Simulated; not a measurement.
How much do the gradients of Sb2Pt depend on the method?

Cell: a COD entry, its atoms then relaxed with PBE in this cell.

Space group Pa-3 (No. 205); a = 6.4200 Å.

```csv
site,Wyckoff,site symmetry,x,y,z
Sb,8c,.3.,0.3744,0.3744,0.3744
Pt,4a,.-3.,0.0000,0.0000,0.0000
```

One atom of each set is listed.

First run. Level of theory: DFT, PBE, plane waves and PAW, scalar-relativistic, 420 eV cutoff, Γ-centred 5×5×5 k-points, Fermi–Dirac smearing 0.05 eV.

```csv
site,V_zz (10²¹ V/m²),η
Sb,6.70,0.00
Pt,-7.09,0.00
```

Second run. The same atoms and settings, except that the functional is r2SCAN and the cutoff is 500 eV.

**Question.** What does the second run give?

**Answer.** 

```tsv
site	V_zz	η	change of V_zz
Sb	6.75	0.00	+0.05
Pt	-7.45	0.00	-0.36
```

The largest change of V_zz is on Pt, from -7.09 to -7.45. In per cent, |V_zz| changes by +1 on Sb, +5 on Pt (all sites that start above 2).

With no gap above 0.1 eV, as in a metal, the gradients can converge slowly in k. Spin–orbit coupling is left out, which by the program's warning shifts gradients at and beside heavy atoms such as Pt by some per cent, and by up to a factor of two.
For the first run: At this cell the PBE pressure is 7 GPa, so with PBE the cell would grow if it were relaxed. With these PAW files V_zz is typically within 2 to 3 % of all-electron values, but misses above 10 % occur on Sb.
For the second run: At this cell the principal stresses reach 5 GPa in size with r2SCAN, which can matter for small gradients. With these PAW files V_zz is typically within 2 to 3 % of all-electron values, but misses above 10 % occur on Pt, Sb.

Timing: of two timed runs behind this (inputs of 12 atoms), the shorter needed 46 s of wall time and the longer 77 s, on one thread of Arm Neoverse V2. Launch command: `dft run input.yaml --threads 1 --pin off --max-ram 3072MiB --backend cpu --events-out ev --progress --plain --runs-dir out`. The hosts were shared with other jobs. The program was a development build.
